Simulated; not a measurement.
Zn3Se and its competing phases

All numbers below come from DFT PBE, scalar-relativistic, plane waves, PAW. All cells share a 420 eV cutoff and Γ-centred k meshes spaced at most about 0.3 Å⁻¹ (about 0.25 or finer for metals, 2π included). No spin polarisation.

Energies over the elements count from the elements' standard structures at the same level, with no fitted energy shifts.

Temperature and zero-point effects are left out. The reference form of Se is held partly by dispersion forces, which this level lacks.

The competitors are the elements and 2 reference phases of this chemical system (from databases or known types: ZnSe, ZnSe2), relaxed at the same level; other known phases may be missing.

The candidate was reached from: Ti3Hg type (Pm-3m).

```cif
data_structure
_symmetry_space_group_name_H-M 'P 1'
_symmetry_Int_Tables_number 1
_cell_length_a 4.1446
_cell_length_b 4.1446
_cell_length_c 4.1446
_cell_angle_alpha 90.000
_cell_angle_beta 90.000
_cell_angle_gamma 90.000
_cell_volume 71.19
loop_
_atom_site_label
_atom_site_type_symbol
_atom_site_fract_x
_atom_site_fract_y
_atom_site_fract_z
_atom_site_occupancy
Zn1 Zn 0.00000 0.50000 0.50000 1
Zn2 Zn 0.50000 0.00000 0.50000 1
Zn3 Zn 0.50000 0.50000 0.00000 1
Se1 Se 0.00000 0.00000 0.00000 1
```

Problem. Where does it stand against these competitors?

Solution. Not stable. Its formation energy is 0.136 eV/atom. The lowest competing mixture at this composition is this:

| phase | space group | source | share of atoms | ΔE_f (eV/atom) |
| --- | --- | --- | --- | --- |
| Zn | - | element | 0.5000 | -0.0039 |
| ZnSe | F-43m (No. 216) | Materials Project | 0.5000 | -0.713 |

The lowest database cell of Zn (-0.0039) lies slightly below the reference, hence the non-zero entry.

The mixture lies at -0.358 eV/atom, and the candidate lies 0.49 eV/atom above it. The candidate matches no cell in the subsets of the Crystallography Open Database and the Materials Project at hand. The margin is far too high for a likely synthesis.
